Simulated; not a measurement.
Input:

Input:
```yaml
crystal:
  lattice:
    - [3.622265702, 0.0, 0.0]
    - [0.0, 3.622265702, 0.0]
    - [0.0, 0.0, 29.0]
  periodic: [true, true, false]
  atoms:
    - { symbol: C, position: [0.0, 0.0, 0.5] }
    - { symbol: C, position: [0.5, 0.5, 0.5] }
    - { symbol: C, position: [0.1298089282, 0.6298089282, 0.5208516167] }
    - { symbol: C, position: [0.8701910718, 0.3701910718, 0.5208516167] }
    - { symbol: C, position: [0.6298089282, 0.8701910718, 0.4791483833] }
    - { symbol: C, position: [0.3701910718, 0.1298089282, 0.4791483833] }
kpoints:
  mp_grid: { grid: [6, 6, 1] }
hamiltonian:
  xc: hse06
  pseudopotentials: { kind: paw }
scf:
  n_extra_bands: 6
  occupations: { method: fixed }
output:
  eigenvalues: true
  eigenstates:
    e_range: [-9.0, 6.4]
    kpoints:
      - [0.0, 0.151042, 0.0]  # VBM
      - [0.161458, 0.164062, 0.0]  # CBM
      - [0.0, 0.0, 0.0]  # GAMMA
      - [0.5, 0.5, 0.0]  # M
      - [0.0, 0.5, 0.0]  # X
```

Output (shortened):

```
Pseudopotential: C, paw, valence charge 4
Functional definition: HSE06
davidson cushion auto → on  (no smearing: the cushion is to keep the highest requested band from converging to the state above it …
Crystal: 6 atoms, lattice volume = 380.503 Å³
Basis set: ecut = 420 eV, 7417 PW (Γ)
Bands: 18, of which v1, the nominal top of the filled ones, is band 12 counted from 1 (11 counted from 0)
Symmetry: 8 space group operations
Space group: P-421m (ITA 113), of the structure as read, at distance tolerance 7.2e-5 Å
k-points: 10 of 36
SCF iter   1: F=—  HF=-1500.267179 eV  |F-HF|=—  |Δ(HF+E_count)|=         —  Δρ=7.78e-3  dr2=1.79e-1  ethr=1.77e-3  ⟨swp⟩=16.8  Hψ=1248  notcnv=0
preconditioner: auto → none
SCF iter   2: F=—  HF=-1500.229392 eV  |F-HF|=—  |Δ(HF+E_count)|=   3.78e-2  Δρ=4.03e-3  dr2=2.91e-2  ethr=7.45e-4  ⟨swp⟩=3.5  Hψ=526  notcnv=0  defer=4
SCF iter   3: F=—  HF=-1500.226365 eV  |F-HF|=—  |Δ(HF+E_count)|=   3.03e-3  Δρ=1.60e-3  dr2=4.18e-3  ethr=1.21e-4  ⟨swp⟩=3.9  Hψ=463  notcnv=0  defer=4
iter 4 solved again at ethr=8.40e-7 eV; its pass at ethr=1.74e-5 eV (dr2=2.02e-4 eV) is discarded
SCF iter   4: F=-1500.227547 eV  HF=-1500.227738 eV  |F-HF|=1.91e-4  |Δ(HF+E_count)|=   1.37e-3  Δρ=3.02e-4  dr2=3.06e-4  ethr=8.40e-7  ⟨swp⟩=5.3  Hψ=1171  notcnv=0  defer=16
SCF 1 stopped early in 4 iterations: F = -1500.227547 eV  dr2 = 3.06e-4
Crystal: 6 atoms, lattice volume = 380.503 Å³
Exchange kernel: α = 0.2500, screened, ω = 0.2079 Å⁻¹, Wigner–Seitz truncation, v(0) = 1046.5269 eV·Å³, q-mesh 6×6×1, nearest image of the exchange supercell L …
Frozen-core exchange: fock
SCF iter   1: F=—  HF=-1500.064503 eV  |F-HF|=—  |Δ(HF+E_count)|=         —  Δρ=3.32e-3  dr2=2.00e-2  ethr=1.27e-5  ⟨swp⟩=13.4  Hψ=1146  notcnv=0
preconditioner: auto → none
SCF iter   2: F=—  HF=-1500.056910 eV  |F-HF|=—  |Δ(HF+E_count)|=   7.59e-3  Δρ=1.36e-3  dr2=3.22e-3  ethr=1.14e-5  ⟨swp⟩=4.2  Hψ=605  notcnv=0  defer=8
SCF iter   3: F=—  HF=-1500.063840 eV  |F-HF|=—  |Δ(HF+E_count)|=   6.93e-3  Δρ=3.98e-4  dr2=2.72e-4  ethr=1.62e-6  ⟨swp⟩=5.1  Hψ=704  notcnv=0  defer=16
SCF iter   4: F=—  HF=-1500.063749 eV  |F-HF|=—  |Δ(HF+E_count)|=   9.13e-5  Δρ=5.91e-5  dr2=1.73e-5  ethr=1.56e-7  ⟨swp⟩=4.9  Hψ=654  notcnv=0  defer=16
SCF iter   5: F=-1500.063868 eV  HF=-1500.063870 eV  |F-HF|=1.91e-6  |Δ(HF+E_count)|=   1.21e-4  Δρ=4.16e-5  dr2=3.82e-6  ethr=3.21e-9  ⟨swp⟩=6.9  Hψ=908  notcnv=0  defer=20
SCF 2 stopped early in 5 iterations: F = -1500.063868 eV  dr2 = 3.82e-6
hybrid outer 1: dexx = +9.297e-3 eV, tail = 3.44e-5 eV
Crystal: 6 atoms, lattice volume = 380.503 Å³
Exchange kernel: α = 0.2500, screened, ω = 0.2079 Å⁻¹, Wigner–Seitz truncation, v(0) = 1046.5269 eV·Å³, q-mesh 6×6×1, nearest image of the exchange supercell L …
Frozen-core exchange: fock
SCF iter   1: F=—  HF=-1500.063936 eV  |F-HF|=—  |Δ(HF+E_count)|=         —  Δρ=2.17e-5  dr2=7.89e-7  ethr=7.17e-7  ⟨swp⟩=4.1  Hψ=453  notcnv=0
preconditioner: auto → none
iter 2 solved again at ethr=1.76e-10 eV; its pass at ethr=3.17e-9 eV (dr2=4.22e-8 eV) is discarded
SCF iter   2: F=-1500.063936 eV  HF=-1500.063936 eV  |F-HF|=6.94e-9  |Δ(HF+E_count)|=   1.43e-9  Δρ=5.53e-6  dr2=6.78e-8  ethr=1.76e-10  ⟨swp⟩=3.4  Hψ=1079  notcnv=0  defer=19
SCF 3 converged in 2 iterations: F = -1500.063936 eV  dr2 = 6.78e-8
hybrid outer 2: dexx = +4.508e-7 eV, tail = 1.50e-7 eV, Δε = 2.57e-3 eV (about 1.93e-4 eV left of the loop's levels)
NSCF: frozen V_eff on 5 k-points
hybrid SCF converged: 2 outer / 7 inner (+4 warm-up), last move |dexx| = 4.51e-7 eV, tail = 1.50e-7 eV
Stability not checked (fock_operator)
Free energy (F): -1500.063937 eV
Frozen-core exchange: fock
Harris-Foulkes:  -1500.063937 eV  (|F-HF|=6.94e-9)
Internal energy: -1500.063937 eV  (E = F + TS)
E sigma→0 (E₀):  -1500.063937 eV
Fermi energy:    -6.877941 eV
--- Per-component energies (eV) ---
  E_band       = -357.412538
  E_kinetic    = 539.959115
  E_local      = -26342.152940  (includes V_loc(G=0)·N_el)
  E_nonlocal   = 160.004326
  E_hartree    = 12855.915788
  E_xc         = -232.275209
  E_vxc        = -284.694957  (∫ρ·V_xc dr)
  E_exx        = -53.179497  (= α·E_x^exact, valence–valence)
  E_paw        = -595.597634  (= ΣΔE_a)
  E_vpaw       = -36.007725  (= ΣTr[D̂ρ^β])
  E_aug_tail   = 0.000049  (compensation charges beyond the density's cutoff)
  E_ewald      = 12167.365374
  E_core_change = -0.103309  (= ΣΔE_core)
  E_smearing   =  0.000000  (= −TS)
  E_closure    = 0.000000  (closes the sum)
  Σ components = -1500.063937   (vs F -1500.063937, Δ=-1.14e-12)
  [band-id]    e_kinetic+e_local+e_nonlocal+2·e_hartree+e_vxc+2·e_exx+e_vpaw+e_augmentation_tail = -357.419549   (vs E_band -357.412538, Δ=-7.01e-3)
--- Band table (eV; the first three rows and the last of 10) ---
  k-point 0: bands = ["-27.4563", "-20.9404", "-18.4513", "-17.9561", "-17.9561", "-14.4573", "-13.5184", "-11.9158", "-11.9158", "-9.3107", "-8.3305", "-6.9334", "-3.1065", "-3.1065", "-0.5698", "-0.3125", "0.2551", "0.4261"]
  k-point 1: bands = ["-27.2016", "-21.6956", "-19.5001", "-17.7167", "-16.0568", "-15.3025", "-13.2866", "-12.2181", "-11.4459", "-9.8147", "-8.0312", "-6.8779", "-3.3099", "-2.7134", "-0.1910", "0.0305", "0.6454", "0.7496"]
  k-point 2: bands = ["-26.4421", "-23.5238", "-19.1376", "-17.0161", "-16.7832", "-14.9038", "-13.7349", "-11.2102", "-11.0765", "-10.6433", "-7.4326", "-7.1663", "-3.2237", "-2.0657", "0.7596", "0.8840", "1.6176", "1.6350"]
  k-point 9: bands = ["-23.2453", "-23.2453", "-22.7057", "-22.7057", "-13.0716", "-13.0716", "-12.9712", "-12.9712", "-9.1944", "-9.1944", "-7.2462", "-7.2462", "-1.3390", "-1.3390", "2.7304", "2.7304", "3.1252", "3.1252"]
  the weakly bound empty levels are not read free of the cell's end (exact_exchange)
```

Cost: about 12 core-minutes (a rough figure) on shared cores.

The points marked VBM and CBM come from a semilocal run.

Space group P-42_1m (buckled pentagonal (penta-graphene)-type). The layer was typed in or built on a layer type; whether it exists free-standing was not checked. The cell was relaxed with r²SCAN+D4 under the symmetry of its start; whether a distortion lowers the energy is not shown.

Potentials: the later of the program's two PAW sets.

The program is a plane-wave DFT code.
